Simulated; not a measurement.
Bulk modulus by a P(V) fit from LDA minus that from PBE (% of the latter), each on its own relaxed cell (plane waves, PAW; no spin–orbit coupling, no Hubbard U), by class (classes overlap):

```tsv
class	phases	mean	median	mean absolute	10th percentile	90th percentile	share above zero (%)
elements	18	24	15	24	9	47	100
intermetallics	93	25	22	25	15	36	100
oxides of main-group metals	17	57	22	57	18	221	100
transition-metal oxides	12	22	19	22	12	32	100
rare-earth compounds	13	21	22	21	15	27	100
halides	43	157	41	157	25	72	100
sulfides, selenides and tellurides	53	83	26	83	13	69	100
nitrides	15	14	13	14	9	20	100
phosphides, arsenides and antimonides	29	19	19	19	12	25	100
layered and molecular crystals	12	738	314	738	74	1481	100
crystals with elements from indium on	166	71	24	71	13	65	100
all crystals	327	51	21	51	11	51	100
```

Some cases that may be named, with their rank among the 327 from the lowest: Be2C, fluorite or antifluorite type 7 % (rank 3); CaB6, Pm-3m (Ca on 1b, B on 6e) 7 % (rank 5); SiNi3, Cu3Au type 21 % (rank 166); BaS, rock salt 22 % (rank 168); SiSe2, Ibam (Se on 8j, Si on 4a) 1088 % (rank 324); SnS2, CdI2 type 1114 % (rank 325).

The phases are those computed here (of each formula those with measured values and the lowest at some level), not a balanced benchmark, and neither functional is the truth. Pairs that end in unlike spin orders or unlike minima (c/a over 6 % apart, 30 % for weakly bound crystals), magnets with 4f shells, solids of gases and phases set aside for tests are left out.

2 hold 4f electrons in the valence, where a lower state may exist. 14 are weakly bound layers, chains or molecules. 5 relaxed far from the usual cell at some level.

Relaxed far from the usual cell of the phase: SiSe2, Ibam (Se on 8j, Si on 4a) with PBE; SnS2, CdI2 type with PBE. Began spin-polarised and lost the moments: SiNi3, Cu3Au type with PBE. Weakly bound layers, chains or molecules computed without a dispersion correction, so cells and soft constants are ill determined: SiSe2, Ibam (Se on 8j, Si on 4a) with LDA; SiSe2, Ibam (Se on 8j, Si on 4a) with PBE; SnS2, CdI2 type with LDA; SnS2, CdI2 type with PBE. All cells were relaxed under the symmetry of their starts (and spin orders); stability against distortions was not tested throughout. Named crystals with no word on spin ran without spin polarisation. Scalar-relativistic: spin–orbit coupling is off unless named, which matters more the heavier the elements.

Potentials: the later of the program's two PAW sets.

The program is a plane-wave DFT code.
